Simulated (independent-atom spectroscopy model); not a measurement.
Calculated for a thin film: kinematic factor at the mean atomic weight, Rutherford cross section in the laboratory frame with L'Ecuyer screening, area = atoms × cross section. Energy loss, isotope splitting and nuclear resonances are left out, resolution is ideal, and atoms about as light as the ion give no peak. Conditions: 2.3 MeV ⁴He ions, scattering angle 170°.

**Question.** Which composition gives this spectrum?

| energy (keV) | relative intensity |
| --- | --- |
| 491 | 0.82 |
| 1756 | 31.5 |
| 2092 | 100.0 |

In this model the signal per atom, relative to the largest, is 0.00409 for the peak at 491, 0.158 for the peak at 1756, 1.00 for the peak at 2092.

A. ErCo₁₂B₆
B. ErCo₄B
C. ErCoB₄
D. ErCo₂B₂

**Answer.** D. Assignments: 491 B, 1756 Co, 2092 Er. Intensity over signal per atom gives B 0.82/0.00409 ≈ 200, Co 31.5/0.158 ≈ 200, Er 100.0/1.00 ≈ 100, in the ratio 2 : 2 : 1.
